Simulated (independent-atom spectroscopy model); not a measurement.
Calculated thin-foil intensities (RBEB ionisation, xraylib yields and rates) for an ideal detector. Only a fixed set of main lines is modelled (Kα, Kβ; from Sc Lℓ, Lη, Lα, Lβ1-4,6,15, Lγ1-3; from Gd Mα and Mβ, which are rough), and Siegbahn partners within 80 eV are merged at their weighted mean. Lines under 0.5 % are left out. Conditions: 200 keV beam, spectrum up to 20 keV.

Question: Every element of the compound shows at least one peak. Which elements are present, and in what ratio?

| energy (keV) | relative intensity |
| --- | --- |
| 0.678 | 2.0 |
| 0.693 | 0.55 |
| 0.776 | 23.3 |
| 0.791 | 6.7 |
| 0.866 | 1.3 |
| 0.957 | 0.70 |
| 1.098 | 13.5 |
| 1.125 | 6.2 |
| 1.193 | 0.76 |
| 1.405 | 100.0 |
| 1.449 | 34.2 |
| 6.151 | 3.5 |
| 6.925 | 28.1 |
| 6.944 | 81.8 |
| 7.058 | 0.96 |
| 7.649 | 3.8 |
| 7.745 | 6.8 |
| 7.811 | 35.8 |
| 7.909 | 0.83 |
| 7.939 | 9.3 |
| 8.189 | 13.9 |
| 9.088 | 6.3 |
| 9.243 | 12.4 |
| 9.412 | 4.0 |
| 10.263 | 1.7 |

In this model the signal per atom, relative to the largest, is 0.843 for the peak at 6.925, 0.810 for the peak at 1.098, 1.00 for the peak at 1.405.

Answer: Er₆GaCo₂. Assignments: 0.678 Co Lℓ, 0.693 Co Lη, 0.776 Co Lα1,2, 0.791 Co Lβ1, 0.866 Co Lβ3,4, 0.957 Ga Lℓ, 1.098 Ga Lα1,2, 1.125 Ga Lβ1, 1.193 Ga Lβ3,4, 1.405 Er Mα1,2, 1.449 Er Mβ, 6.151 Er Lℓ, 6.925 Co Kα1,2, 6.944 Er Lα1,2, 7.058 Er Lη, 7.649 Co Kβ1,3, 7.745 Er Lβ4, 7.811 Er Lβ1, 7.909 Er Lβ6, 7.939 Er Lβ3, 8.189 Er Lβ2,15, 9.088 Er Lγ1, 9.243 Ga Kα1,2, 9.412 Er Lγ2,3, 10.263 Ga Kβ1,3. Intensity over signal per atom gives Co 28.1/0.843 ≈ 33, Ga 13.5/0.810 ≈ 17, Er 100.0/1.00 ≈ 100, in the ratio 2 : 1 : 6.
